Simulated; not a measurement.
Here is the system:

Na₂S:
```cif
data_Na2S
_chemical_formula_sum 'Na2 S1'
_space_group_name_H-M_alt 'P 1'
_space_group_IT_number 1
_cell_length_a 4.59707
_cell_length_b 4.59707
_cell_length_c 4.59707
_cell_angle_alpha 60.000
_cell_angle_beta 60.000
_cell_angle_gamma 60.000
loop_
_space_group_symop_operation_xyz
  'x, y, z'
loop_
_atom_site_label
_atom_site_type_symbol
_atom_site_fract_x
_atom_site_fract_y
_atom_site_fract_z
_atom_site_occupancy
Na1 Na 0.25000 0.25000 0.25000 1
Na2 Na 0.75000 0.75000 0.75000 1
S1 S 0.00000 0.00000 0.00000 1
```

This is the PBEsol-relaxed structure.

### Question
All from the unnamed program at the PBEsol level (PAW), unless another level is named. Estimate the hole effective mass, band 3 of 3 at the edge.

### Answer
0.41 along [100], 0.36 along [110], 0.34 along [111] (mₑ).

### Question
Next, the hole effective mass, band 1 of 3 at the edge?

### Answer
2.7 along [100], 7.5 along [111] (mₑ).

### Question
Give the electron effective mass.

### Answer
0.28 mₑ (isotropic).

### Question
And the weight of the conduction-edge state by species (Voronoi cells)?

### Answer
Na 78 %, S 22 %.

Space group Fm-3m (anti-fluorite). Symmetry was held in the PBEsol relaxation.

Potentials: the later of the program's two PAW sets.

Edges and masses are those of Kohn–Sham bands, whose gap is no quasiparticle gap.
